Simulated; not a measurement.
## PaSi3 in the AuCu3-type structure

Method: PBEsol, scalar-relativistic; collinear spin; PAW, 420 eV, 8×8×8 k-mesh, Gaussian smearing of 0.05 eV; PAW files: the program's generated set soft_2.

```yaml
crystal:
  lattice:
    - [4.07581, 0.00000, 0.00000]
    - [0.00000, 4.07581, 0.00000]
    - [0.00000, 0.00000, 4.07581]
  atoms:
    - { symbol: Pa, position: [0.00000, 0.00000, 0.00000] }
    - { symbol: Si, position: [0.00000, 0.50000, 0.50000] }
    - { symbol: Si, position: [0.50000, 0.50000, 0.00000] }
    - { symbol: Si, position: [0.50000, 0.00000, 0.50000] }
```

This is a trial structure made by placing the elements on a prototype's sites, so it needn't be the stable form.

Magnetic state: non-magnetic, site spin moments none.

The run above is the reference. The same cell was run again with other input settings; several of them aren't fit for production, so the rows show the settings' effect and aren't properties of the material.

```tsv
keys changed	outcome	ΔE (meV/atom)	P (GPa)	gap on the mesh (eV)	cell moment (μB)	largest force component (eV/Å)	SCF iterations	rough core-seconds	new warnings
none (reference)	converged	0.0	-0.1	metal	0.00	0.000	–	–	–
hamiltonian.dispersion: "d3bj"; scf.mixing.algorithm: "broyden"; scf.mixing.beta: 0.05; scf.eigensolver.kind: "davidson"	converged	–	-4.7	metal	0.00	0.000	24	20	stability check not made
scf.lower_state_search: "off"; hamiltonian.hubbard: {"sites": [{"species": "Pa", "l": "f", "u_eff": 5.0}], "double_counting": "amf"}	converged	–	0.4	metal	0.00	0.000	19	20	filled band counts differ across k points
basis.ecutwfc: 420 → "200 eV"; crystal.symmetry: {"detect": false}; scf.occupations.method: "gaussian" → "methfessel_paxton"; scf.occupations.width: 0.05 → 0.005	converged	603.8	-4.1	metal	0.01	0.000	16	80	cutoff below recommended; stability check not made
```

ΔE is the energy with the smearing extrapolated to zero. It is left out where the change alters the Hamiltonian or the spin treatment. The varied runs start from atomic densities (corrected by the program's trained start where that serves), with the default search for lower states unless a row changes it.

(1) What happens with these changes: accuracy: "medium"; basis.ecutwfc: 420 → "250 eV"?

Answer:

(1) outcome converged, ΔE (meV/atom) 120.9, P (GPa) 0.4, gap on the mesh (eV) metal, cell moment (μB) 0.00, largest force component (eV/Å) 0.000, SCF iterations 9, rough core-seconds 6, new warnings cutoff below recommended.

The pair part of a dispersion correction pulls inward (a three-body part mostly pushes out), and in metals and ionic crystals with large ions it often overbinds.

1 further run (cut off, refused for memory, with changed atoms or starts, or in doubt) is left out.

Of the reference: For elements this heavy, spin–orbit coupling would shift levels and gaps; it isn't included here. The starting moments died out; a magnetic state reached from other starts isn't excluded.

Hardware used for the timed runs behind this: 4 threads of Arm Neoverse V2. The hosts were shared with other jobs. The program was a development build.
